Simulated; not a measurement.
ZnO (rock salt, Fm-3m), a = b = c = 4.265 Å, α = β = γ = 90.00°; the cell used has 2 atoms.

Relaxed with PBEsol.

Question: Decompose the optical modes at the zone centre into irreducible representations, and say which are infrared and Raman allowed.

Answer: Point group m-3m: Γ_opt = T1u. Infrared: T1u. Raman: none.

Question: Assign frequencies (DFPT, PBEsol in a plane-wave PAW code; without the LO–TO term).

Answer: T1u 234 cm⁻¹.

This is a known high-pressure phase of the composition, computed here at zero pressure and temperature. Symmetry was held in the PBEsol relaxation; whether a distortion lowers the energy is not shown.

Potentials: the earlier of the program's two PAW sets. The files were generated under PBE; for other functionals the program regenerates the frozen cores, and for LDA and PBEsol the local potential too.
